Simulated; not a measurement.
## Energy landscape near a Mg3Zn structure

These are results of DFT PBE, scalar-relativistic, plane waves, PAW, not measurements.

Settings: cutoff 420 eV, Γ-centred mesh 8×8×8 on the computed 4-atom cell, Gaussian smearing of 0.05 eV; no spin polarisation.

Reference cell:

```
Mg Zn
1.0
     4.27552    0.00000    0.00000
     0.00000    4.27552    0.00000
     0.00000    0.00000    4.27552
Mg Zn
3 1
Direct
  0.50000 0.50000 0.00000
  0.50000 0.00000 0.50000
  0.00000 0.50000 0.50000
  0.00000 0.00000 0.00000
```

Each variant moves atoms of this cell by the vectors given, if any (Å), and then applies a symmetric strain (tensor components, Cartesian axes). The reference cell isn't relaxed at this level. Energies are per atom at zero smearing, counted from the lowest variant. Pressure is positive in compression.

1. no strain; moves: Mg1 (0.000, 0.150, 0.000)
2. no strain; moves: Zn4 (0.000, 0.225, 0.000)
3. no strain; moves: Mg2 (0.000, 0.225, 0.000)
4. no strain; moves: Mg1 (0.000, 0.000, 0.150)
5. strain (xx yy zz yz xz xy, %) 0.79 2.98 4.60 0.76 -0.39 0.87
6. strain (xx yy zz yz xz xy, %) 4.94 4.94 4.94 2.00 -2.00 -2.00
7. strain (xx yy zz yz xz xy, %) -5.82 -5.82 3.19 0.00 0.00 0.00; moves: Mg2 (0.000, 0.000, -0.085); Mg3 (0.000, 0.000, 0.085)
8. strain (xx yy zz yz xz xy, %) -2.39 -2.39 -2.39 0.00 0.00 0.00
9. strain (xx yy zz yz xz xy, %) 2.85 2.85 2.85 0.00 0.00 0.00

```csv
variant,ΔE (meV/atom),P (GPa),largest force (eV/Å),space group
1,7.4,1.90,0.48,Pmm2
2,11.8,2.12,0.47,P4mm
3,29.3,2.23,1.09,P4mm
4,12.2,1.94,0.73,P4mm
5,0.4,-1.56,0.00,P-1
6,22.3,-3.17,0.00,R-3m
7,57.5,7.02,0.27,P-4m2
8,29.5,5.80,0.00,Pm-3m
9,0.0,-1.73,0.00,Pm-3m
```

Time and hardware: 9 timed runs behind this (PBE single point; inputs of 4 atoms) took 7.2 to 62 s of wall time each (median 23 s), on one thread (processor not recorded). Launch command: `dft run input.yaml --threads 1 --pin off --max-ram 1331MiB --backend cpu --events-out ev --progress --plain --runs-dir out`. The program was a development build.
